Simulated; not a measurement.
Calculated with an electronic-structure code: TlPt, relaxation

Run with:

```bash
dft run input.yaml --threads 2 --pin off --max-ram 2560MiB --backend cpu --events-out ev --progress --plain --runs-dir out
```

The input file (plane waves):

```yaml
crystal:
  lattice:
    - [3.018833, 0.0, 0.0]
    - [0.0, 3.018833, 0.0]
    - [0.0, 0.0, 3.886582]
  atoms:
    - { symbol: Tl, position: [0.0, 0.0, 0.0] }
    - { symbol: Pt, position: [0.5, 0.5, 0.5] }
  symmetry: { tolerance: 0.0003 }
kpoints:
  mp_grid: { grid: [11, 11, 9], shift: [0, 0, 0] }
magnetization:
  spin_polarized: false
scf:
  occupations: { method: fermi_dirac, width: 0.0412 }
  lower_state_search: "off"
hamiltonian:
  pseudopotentials: { kind: paw }
  xc: r2scan
basis:
  ecutwfc: 500
  fft_grid_basis: typed
relax:
  max_steps: 40
  cell: { p_target: 0.0 }
  f_tol: 0.03
output:
  forces: true
  stress: true
  eigenvalues: true
  bader: true
  populations: true
  elf: true
  write_potential: true
  volumetric_format: npy
  dos:
    e_range: [-12, 8]
    de: 0.05
    projected: { site_lists: { Pt: [Pt], Tl: [Tl] } }
checkpoint:
  read: saved_state
```

Origin of the cell: a known structure type with other elements, at an estimated volume, so it need not be a known compound.

The saved state is a converged single point of the same cell.

Output (shortened):

```
Pseudopotentials: kind: paw
Pseudopotential: Tl, paw, valence charge 13, recommended cutoff 500 eV (meta_gga), Tl.paw
Pseudopotential: Pt, paw, valence charge 18, recommended cutoff 500 eV (meta_gga), Pt.paw
Functional definition: r2SCAN
  exchange = r2scan_x(k0 = k0, k1 = k1, a1 = a1)
  correlation = r2scan_c
Crystal: 2 atoms, lattice volume = 35.420 Å³
Basis set: ecut = 500 eV, 887 PW (Γ), exchange–correlation on 96×96×120 points (64 copies of the dense FFT grid, shifted against one another)
Bands: 20, of which v1, the nominal top of the filled ones, is band 16 counted from 1 (15 counted from 0)
Symmetry: 16 space group operations
Space group: P4/mmm (ITA 123), of the structure as read, at distance tolerance 9.9e-4 Å
[… 8 lines left out …]
Initial density: read from a saved state, or passed on in memory by an earlier SCF of this step, an earlier step, the calling program or the single point that the run made first
Functional: x = r2scan, c = r2scan; τ floored in thin density (d = 2e-4 eV/Å³)
SCF iter   1: F=-23994.994419 eV  HF=-23994.983442 eV  Δρ=2.79e-3  dr2=1.30e-3  dr2_τ=4.05e-3
SCF iter   2: F=-23994.995403 eV  HF=-23994.995321 eV  Δρ=1.56e-3  dr2=3.98e-4  dr2_τ=3.87e-5
SCF iter   3: F=-23994.995483 eV  HF=-23994.995498 eV  Δρ=3.97e-4  dr2=6.78e-5  dr2_τ=1.69e-5
SCF iter   4: F=-23994.995502 eV  HF=-23994.995498 eV  Δρ=1.84e-4  dr2=1.16e-5  dr2_τ=5.15e-7
SCF iter   5: F=-23994.995504 eV  HF=-23994.995504 eV  Δρ=4.87e-5  dr2=1.13e-6  dr2_τ=1.64e-7
SCF iter   6: F=-23994.995505 eV  HF=-23994.995505 eV  Δρ=1.81e-5  dr2=1.21e-7  dr2_τ=8.02e-9
SCF iter   7: F=-23994.995505 eV  HF=-23994.995505 eV  Δρ=5.28e-6  dr2=8.86e-9  dr2_τ=1.59e-9
relax step   1: F+E_penalty+E_count = -23994.995505 eV  Δ(F+E_penalty+E_count) = +0.000e0 eV  max|allowed force component| = 0.0 eV/Å  Δτ_max = 0.0000 Å  P = +12.694 GPa  Ω = 35.420 Å³  (7 SC […]
relax step   2: F+E_penalty+E_count = -23995.079874 eV  Δ(F+E_penalty+E_count) = -8.437e-2 eV  max|allowed force component| = 0.0 eV/Å  Δτ_max = 0.0000 Å  P = -5.023 GPa  Ω = 40.276 Å³  energ […]
relax step   3: F+E_penalty+E_count = -23995.118506 eV  Δ(F+E_penalty+E_count) = -3.863e-2 eV  max|allowed force component| = 0.0 eV/Å  Δτ_max = 0.0000 Å  P = -1.192 GPa  Ω = 38.810 Å³  energ […]
relax step   4: F+E_penalty+E_count = -23995.132732 eV  Δ(F+E_penalty+E_count) = -1.423e-2 eV  max|allowed force component| = 0.0 eV/Å  Δτ_max = 0.0000 Å  P = +1.322 GPa  Ω = 38.053 Å³  energ […]
relax step   5: F+E_penalty+E_count = -23995.145412 eV  Δ(F+E_penalty+E_count) = -1.268e-2 eV  max|allowed force component| = 0.0 eV/Å  Δτ_max = 0.0000 Å  P = +2.709 GPa  Ω = 37.678 Å³  energ […]
relax step   6: F+E_penalty+E_count = -23995.150923 eV  Δ(F+E_penalty+E_count) = -5.511e-3 eV  max|allowed force component| = 0.000e0 eV/Å  Δτ_max = 0.0000 Å  P = +0.925 GPa  Ω = 38.189 Å³  e […]
relax step   7: F+E_penalty+E_count = -23995.151849 eV  Δ(F+E_penalty+E_count) = -9.264e-4 eV  max|allowed force component| = 0.0 eV/Å  Δτ_max = 0.0000 Å  P = +0.059 GPa  Ω = 38.459 Å³  energ […]
relax step   8: F+E_penalty+E_count = -23995.152088 eV  Δ(F+E_penalty+E_count) = -2.390e-4 eV  max|allowed force component| = 0.0 eV/Å  Δτ_max = 0.0000 Å  P = -0.026 GPa  Ω = 38.490 Å³  energ […]
relax step   9: F+E_penalty+E_count = -23995.156049 eV  Δ(F+E_penalty+E_count) = -3.960e-3 eV  max|allowed force component| = 0.0 eV/Å  Δτ_max = 0.0000 Å  P = -0.214 GPa  Ω = 38.524 Å³  energ […]
relax step  10: F+E_penalty+E_count = -23995.155379 eV  Δ(F+E_penalty+E_count) = +6.693e-4 eV  max|allowed force component| = 0.0 eV/Å  Δτ_max = 0.0000 Å  P = +0.125 GPa  Ω = 38.422 Å³  energ […]
relax step  11: F+E_penalty+E_count = -23995.155613 eV  Δ(F+E_penalty+E_count) = +4.363e-4 eV  max|allowed force component| = 0.0 eV/Å  Δτ_max = 0.0000 Å  P = -0.071 GPa  Ω = 38.477 Å³  energ […]
relax step  12: F+E_penalty+E_count = -23995.156114 eV  Δ(F+E_penalty+E_count) = -6.496e-5 eV  max|allowed force component| = 0.0 eV/Å  Δτ_max = 0.0000 Å  P = +0.009 GPa  Ω = 38.451 Å³  energ […]
relax step  13: F+E_penalty+E_count = -23995.158312 eV  Δ(F+E_penalty+E_count) = -2.199e-3 eV  max|allowed force component| = 0.0 eV/Å  Δτ_max = 0.0000 Å  P = +0.020 GPa  Ω = 38.451 Å³  stress off target by 2.08e-2 GPa […]
SCF 13 converged in 7 iterations: F = -23995.158312 eV  dr2 = 1.81e-11
basis re-selected at this cell: Δ(F+E_penalty+E_count) = -2.199e-3 eV, ΔP = +0.011 GPa vs the last step (what re-selecting the basis moved, of the pressure what is left beyond the Pulay corre […]
SCF converged after 7 iterations
Free energy (F): -23995.158312 eV
Harris-Foulkes:  -23995.158312 eV  (|F-HF|=2.18e-11)
Internal energy: -23995.153366 eV  (E = F + TS)
E sigma→0 (E₀):  -23995.155839 eV
Entropy (-TS):   -0.004946 eV (-2.473 meV/atom)
Fermi energy:    17.042647 eV
--- Per-component energies (eV) ---
  E_band       = -160.883288
  E_kinetic    = 979.340189
  E_local      = -2518.595869  (includes V_loc(G=0)·N_el)
  E_nonlocal   = 521.573328
  E_hartree    = 951.194063
  E_xc         = -467.021318
  E_vxc        = -492.092307  (∫ρ·V_xc dr)
  E_paw        = -19678.080000  (= ΣΔE_a)
  E_vpaw       = -586.913489  (= ΣTr[D̂ρ^β])
  E_aug_tail   = 0.000161  (compensation charges beyond the density's cutoff)
  E_vtau       = 33.416511  (kinetic-family band-sum trace: ∫τ·v_τ [+ j·A + Jᵃ·Aᵃ] dr)
  E_ewald      = -3784.372186
  E_core_change = 0.808267  (= ΣΔE_core)
  E_smearing   = -0.004946  (= −TS)
  Σ components = -23995.158312   (vs F -23995.158312, Δ=0.00e0)
--- Forces (eV/Å), atoms counted from 1 ---
  atom   1  Tl     0.000000     0.000000     0.000000
  atom   2  Pt    -0.000000     0.000000     0.000000
  max |Σ_I F_I| component: 0.0 eV/Å
--- Stress (GPa, compression-positive) ---
        0.019152       0.000000       0.000000
        0.000000       0.019152       0.000000
        0.000000       0.000000       0.020759
  P = ⅓ Tr σ = 0.0197 GPa (0.197 kbar)
--- Relaxed structure (12 steps of the walk, 10 accepted, 1 SCFs on fresh bases) ---
  F+E_penalty+E_count = -23995.158312 eV   max|allowed force component| = 0.0 eV/Å   (the final SCF, on the basis selected at the relaxed cell)
  cell:  # Å, volume = 38.4514 Å³
    - [3.369704, 0.0, 0.0]
    - [0.0, 3.369704, 0.0]
    - [0.0, 0.0, 3.386327]
  atoms:
    - { symbol: Tl, position: [0.0, 0.0, 0.0] }
    - { symbol: Pt, position: [0.5, 0.5, 0.5] }
--- Löwdin populations: 2 sites ---
  site symbol       q [e]
     0     Tl     13.1840
     1     Pt     17.7395
  spilling = 0.002467 (of n_electrons = 31.000000)
--- Bader charges: 2 sites ---
  site symbol  charge [e]  shift [e]
     0     Tl      0.4863     0.0000
     1     Pt     -0.4863     0.0000
  estimated error of the sums over rays = 3.4e-4 e
```

Before:

Space group P4/mmm (No. 123); the run's cell has a = 3.019 Å, b = 3.019 Å, c = 3.887 Å, α = 90.00°, β = 90.00°, γ = 90.00°. Shortest distances: Pt–Tl 2.89 Å, Pt–Pt 3.02 Å, Tl–Tl 3.02 Å.

After:

Space group P4/mmm (No. 123); the run's cell has a = 3.370 Å, b = 3.370 Å, c = 3.386 Å, α = 90.00°, β = 90.00°, γ = 90.00°. Shortest distances: Pt–Tl 2.92 Å, Pt–Pt 3.37 Å, Tl–Tl 3.37 Å.

| Property | Result |
| --- | --- |
| Free energy lowered by | 81.4 meV/atom |
| Volume change | 8.56 % |
| Final pressure | 0.02 GPa |
| Relaxation steps listed | 13 |
| Formation energy (elements under the same functional, gases as molecules, uncorrected) | 0.110 eV/atom |

Caveats: no moments, though an odd count or open d shells may carry them; no spin-orbit coupling, though heavy elements are present; the relaxation held the start's symmetry, so the end may be a saddle point.

The run took 83 s on 2 threads of Arm Neoverse V1, on a shared host, peak memory 0.47 GiB, from a saved density.
